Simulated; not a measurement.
NaNbO₃ (cubic perovskite)

```yaml
crystal:
  lattice:
    - [3.91455, 0.00000, 0.00000]
    - [0.00000, 3.91455, 0.00000]
    - [0.00000, 0.00000, 3.91455]
  atoms:
    - { symbol: Na, position: [0.00000, 0.00000, 0.00000] }
    - { symbol: Nb, position: [0.50000, 0.50000, 0.50000] }
    - { symbol: O, position: [0.50000, 0.50000, 0.00000] }
    - { symbol: O, position: [0.00000, 0.50000, 0.50000] }
    - { symbol: O, position: [0.50000, 0.00000, 0.50000] }
```

The slice is a {100} plane (indices of the conventional cell) through the point (0.000, 0.500, 0.500) (fractional), spanned by u = [100] and v = [010] in vectors of this cell: u (3.91 Å) and v (3.91 Å, at 90° to u). It covers one period; positions are fractions (u, v).

Method: LDA (plane waves to 420 eV, PAW, scalar-relativistic). k mesh 9×9×9. Inside the PAW spheres the values are not all-electron values, and peaks at nuclei hang on which shells count as valence. NaNbO3 is run without spin polarisation. NaNbO3 was relaxed with its symmetry unable to fall. This is a high-temperature form of NaNbO3.

Problem. What is the valence density on the shortest Nb–O line in this plane (1.96 Å), at its minimum between the atoms?

Solution. 0.92 e/Å³.

Problem. What is the ELF at the density minimum of the shortest Nb–O line in this plane (1.96 Å)?

Solution. 0.3.

Problem. Sketch the electron localisation function (ELF) on this plane as a map.

Solution. 
```
|xxxxxx@@@@++::++%%@@xxxxxxxxxx@@%%++::++@@@@xxxx|
|xxxx@@@@@@++::==%%@@@@xxxxxx@@@@%%==::++@@@@@@xx|
|@@@@@@@@%%==..::**%%@@@@@@@@@@%%**::..==%%@@@@@@|
|@@@@@@@@##--....--**%%%%%%%%%%**--....--##@@@@@@|
|@@@@%%##==::......::==++++++==::......::==##%%@@|
|####**==::..  ......::::::::::......  ..::==**##|
|====--....  ..::--==++++++++++==--::..  ....--==|
|::....    ..::==##%%@@@@@@@@@@%%##==::..    ....|
|          ..==##@@@@@@@@@@@@@@@@@@##==..        |
|        ..--**%%@@@@@@xxxxxx@@@@@@%%**--..      |
|        ..==##@@@@@@xxxxxxxxxx@@@@@@##==..      |
|        ::==##@@@@@@xxxxxxxxxx@@@@@@##==::      |
|        ..==##@@@@@@xxxxxxxxxx@@@@@@##==..      |
|        ..--**%%@@@@@@xxxxxx@@@@@@%%**--..      |
|          ..==##@@@@@@@@@@@@@@@@@@##==..        |
|::....    ..::==##%%@@@@@@@@@@%%##==::..    ....|
|====--....  ..::--==++++++++++==--::..  ....--==|
|####**==::..  ......::::::::::......  ..::==**##|
|@@@@%%##==::......::==++++++==::......::==##%%@@|
|@@@@@@@@##--....--**%%%%%%%%%%**--....--##@@@@@@|
|@@@@@@@@%%==..::**%%@@@@@@@@@@%%**::..==%%@@@@@@|
|xxxx@@@@@@++::==%%@@@@xxxxxx@@@@%%==::++@@@@@@xx|
|xxxxxx@@@@++::++%%@@xxxxxxxxxx@@%%++::++@@@@xxxx|
|xxxxxx@@@@++::++%%@@xxxxxxxxxx@@%%++::++@@@@xxxx|
```
Scale: ten equal steps from 0.01 (start of ' ') to 0.83 (end of '@'), in the order ' .:-=+*#%@'. Values: electron localisation function (ELF). The map has 24 points along u (two characters each, u = 0 at the left) and 24 along v (v = 0 in the bottom row). Points within 0.4 Å of a nucleus are blanked (x), as the pseudised field means little there.
